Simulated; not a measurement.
# Optical anisotropy in uniaxial crystals

Screening note. A wave plate or polarising prism needs a large difference between the ordinary and extraordinary index, and a gap wide enough to pass the light.

The yardstick is α-quartz SiO2. Wavelength 1064 nm, with the indices taken from ε∞; only gaps 0.6 eV or more above the photon energy were drawn.

Data:

Computed with a plane-wave PAW program. ε∞ across c, ε∞ along c: r²SCAN, linear response; gap: HSE06, on its own or a semilocal cell. The D4 dispersion term is added in values of the rows hexagonal BN. Cells of the HSE06 gaps: its own cell for 4H-AlN, 4H-SiC; the r²SCAN+D4 cell for hexagonal BN; the r²SCAN cell for α-quartz SiO2.

Working rules: n_o = √(ε∞ across c); n_e = √(ε∞ along c); Δn = n_e − n_o; zero-order plate = λ/(4|Δn|).

```
crystal                   ε∞ across c  ε∞ along c  E_g (eV)     n_o     n_e       Δn  quarter-wave plate (μm)
------------------------  -----------  ----------  --------  ------  ------  -------  -----------------------
4H-AlN                          4.203       4.305      5.31  2.0501  2.0748   0.0247                       11
hexagonal BN                    4.422       2.660      5.54  2.1029  1.6310  −0.4719                     0.56
α-quartz SiO2, reference        2.374       2.402      7.78  1.5408  1.5498   0.0090                       30
4H-SiC                          6.534       6.791      3.15  2.5562  2.6060   0.0498                      5.3
```

Model phases, started by placing the elements on a structure type or from a typed cell, with no claim that they are known: 4H-AlN. Runs started from generated or typed cells of the structure named: hexagonal BN; 4H-SiC (for some of its values). Spin–orbit coupling is left out unless named.

Worked example:

The steps for 4H-SiC:

n_o = √6.534 = 2.5562; n_e = √6.791 = 2.6060; Δn = 2.6060 − 2.5562 = 0.0498; plate thickness: 1064 nm/(4 × |0.0498|) = 5.3 μm.

Worked for α-quartz SiO2:

1. n_o = √2.374 = 1.5408
2. n_e = √2.402 = 1.5498
3. Δn = 1.5498 − 1.5408 = 0.0090
4. plate thickness: 1064 nm/(4 × |0.0090|) = 30 μm

Result:

By plate thickness (thinnest first): hexagonal BN (0.56 ± 0.045), 4H-SiC (5.3 ± 1.1), 4H-AlN (11 ± 3.3), α-quartz SiO2 (30 ± 18). The ± follows from allowances picked for this note (ε∞ across c 0.5 %, ε∞ along c 0.5 %, 8 % for the model), carried to first order and added in quadrature; ≈ joins neighbours closer than their two ± added in quadrature. At the edge of that rule, so that a last digit could turn the call: α-quartz SiO2 and 4H-AlN. On this figure 3 of 3 candidates do clearly better than the reference.

Wanted are low plate thickness and high gap; no other row betters these on both counts: hexagonal BN (0.56, 5.54); α-quartz SiO2 (30, 7.78). The reference is on the front.

Positive uniaxial (n_e over n_o): 4H-AlN, α-quartz SiO2, 4H-SiC. Negative: hexagonal BN.

Caveats:

ε∞ is the long-wavelength electronic value; dispersion raises indices towards the gap. A plate needs the c axis in its plane, while layered crystals cleave across c. Where several phases of a formula are at hand, those over 0.1 eV/atom above the lowest were not drawn (by r²SCAN where it compared them, else by the largest value; a layered or molecular lowest phase counts only with a dispersion term); other phases could lie lower still. Crystals of Pb, Bi, Tl or Hg, those whose gap spin–orbit coupling moves by over 0.3 eV, and those of Te, I or Sb with no such test at hand were not drawn. Rows were sampled with a lean to familiar crystals, related or not, whatever their agreement with measurement; tables with many equal figures were not kept. Limits of the draw: |Δn| over 0.006; no unfamiliar magnets, and cubic perovskites only if shown or known to be stable. As a rule kept out of such tables: 4f compounds, open-shell compounds run without a Hubbard term, cells found unstable in the tests at hand, cells close to a higher symmetry, and runs set to a pressure or over 12 % in volume from the crystal's fullest run.
